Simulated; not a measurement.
Level of theory: DFT PBE, scalar-relativistic, plane waves, PAW.

Settings: cutoff 420 eV, Γ-centred mesh 12×8×6 on the computed 4-atom cell, Gaussian smearing of 0.10 eV; no spin polarisation.

```xyz
4
Lattice="3.8325 0.0000 0.0000 0.0000 5.1495 0.0000 0.0000 0.0000 9.2486" Properties=species:S:1:pos:R:3 pbc="T T T"
Cs    1.9163    0.0000    1.2739
Cd    0.0000    0.0000    6.2070
Cd    0.0000    2.5748    3.9769
Cd    1.9163    2.5748    7.0394
```

Is this geometry at equilibrium? Which atom feels the largest force?

It isn't. Atom 3 (Cd) feels (0.00, 0.00, 0.22) eV/Å, 0.217 eV/Å in size.

Give all forces and the stress.

```csv
atom,Fx,Fy,Fz
Cs1,0.000,0.000,-0.016
Cd2,0.000,0.000,-0.015
Cd3,0.000,0.000,0.217
Cd4,0.000,0.000,-0.187
```
Stress (GPa, compression positive):
```
-0.89  0.00  0.00
 0.00 -2.02  0.00
 0.00  0.00 -2.33
```

Time and hardware: the PBE single point behind this (4 atoms in its input) took 91 s (wall time) on one thread (processor not recorded). The program was a development build.
